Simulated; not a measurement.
Molecular dynamics on a 1×1×1 supercell (4 atoms) of GeTe2Pb (ordering on rocksalt), relaxed with r2SCAN. Forces come from r2SCAN: Langevin thermostat and barostat (NPT), 1700 K, steps of 2 fs. Spin polarisation is off, nuclei are classical, and the run is far too short for thermal averages. The structure comes from a prototype and may be hypothetical.

```yaml
crystal:
  lattice:
    - [2.2025868448, 1.2716641078, 7.2924771027]
    - [-2.2025868448, 1.2716641078, 7.2924771027]
    - [0.0, -2.5433282156, 7.2924771027]
  atoms:
    - { symbol: Ge, position: [1.0, 0.0, 0.0] }
    - { symbol: Pb, position: [0.5, 0.5, 0.5] }
    - { symbol: Te, position: [0.2586197203, 0.2586197203, 0.2586197203] }
    - { symbol: Te, position: [0.7413802797, 0.7413802797, 0.7413802797] }
kpoints:
  mp_grid: { grid: [4, 4, 4] }
hamiltonian:
  xc: r2scan
scf:
  occupations: { method: fermi_dirac, width: 0.146 }
md:
  ensemble: npt_langevin
  temperature: 1700
  timestep: 2.0
  n_steps: 40
  initial_velocities: maxwell_boltzmann
  seed: 984
```

Command: `dft run input.yaml --threads 4 --pin off --max-ram 3686MiB --backend cpu --events-out ev --progress --plain --runs-dir out`. It ended after 7.6 min on 4 threads of Arm Neoverse N1, with other jobs on the host; peak host memory 0.97 GiB.

```tsv
step	t (fs)	T (K)	free energy F from step 0 (meV/atom)	kinetic energy (meV/atom)	pressure (GPa)	volume (Å³/atom)	largest force (eV/Å)
0	0	1275	0.0	164.8	0.56	30.64	0.01
1	2	1201	0.1	155.2	0.50	30.65	0.05
2	4	1446	0.5	186.9	0.59	30.66	0.10
3	6	1516	1.3	195.9	0.61	30.67	0.15
4	8	1509	2.4	195.0	0.59	30.69	0.21
5	10	1551	3.7	200.5	0.61	30.71	0.27
6	12	1550	5.4	200.4	0.64	30.71	0.33
7	14	1391	7.3	179.8	0.63	30.69	0.39
8	16	1462	9.4	189.0	0.74	30.67	0.45
9	18	1363	12.1	176.2	0.77	30.66	0.52
10	20	1522	15.6	196.8	0.91	30.66	0.58
11	22	1556	19.7	201.1	0.99	30.65	0.64
12	24	1203	23.9	155.6	0.89	30.66	0.70
13	26	1363	28.3	176.1	1.03	30.66	0.75
14	28	1267	32.9	163.8	1.08	30.65	0.79
15	30	1375	37.7	177.7	1.23	30.64	0.83
16	32	1299	42.5	167.9	1.30	30.62	0.88
17	34	1454	47.9	188.0	1.51	30.59	0.96
18	36	1198	53.6	154.8	1.55	30.56	1.04
19	38	1141	59.0	147.4	1.66	30.53	1.11
20	40	1344	64.7	173.8	1.89	30.51	1.19
21	42	1463	71.0	189.1	2.10	30.48	1.27
22	44	1343	77.2	173.6	2.19	30.46	1.35
23	46	1470	83.4	190.1	2.40	30.44	1.42
24	48	1241	89.6	160.4	2.49	30.40	1.50
25	50	1113	95.6	143.9	2.64	30.35	1.58
26	52	949	101.3	122.7	2.77	30.31	1.64
27	54	1020	107.2	131.8	2.99	30.27	1.70
28	56	517	112.2	66.8	2.93	30.23	1.75
29	58	369	116.1	47.7	3.04	30.18	1.77
30	60	289	119.2	37.4	3.15	30.15	1.80
31	62	305	121.6	39.4	3.24	30.13	1.82
32	64	379	122.6	48.9	3.31	30.14	1.82
33	66	353	122.5	45.7	3.34	30.13	1.81
34	68	324	122.4	41.9	3.38	30.11	1.79
35	70	365	121.7	47.1	3.41	30.11	1.76
36	72	535	120.1	69.2	3.49	30.10	1.72
```

The temperature starts at 1275 K, is lowest at step 30 (289 K, 60 fs) and ends at 535 K. The thermostat hasn't had time to restore it. The atoms start on their lattice sites with kinetic energy alone, so much of it first passes into potential energy. The first value is 3/4 of the setting, since velocities are drawn without the motion of the centre of mass and T is counted over all atoms. The job's limit cut the run after 36 of 40 steps.

Positions (Å) and forces (eV/Å) at step 36:
```
cell (Å): 2.189 1.264 7.249; -2.189 1.264 7.249; 0.000 -2.528 7.249
Ge   2.326   0.982   7.358    -0.264   0.881  -0.816
Pb  -0.029   0.102  10.687     0.090  -0.406   0.392
Te   0.042  -0.032   6.011    -0.020  -0.118  -1.246
Te  -0.075   0.033  16.074     0.194  -0.356   1.670
```
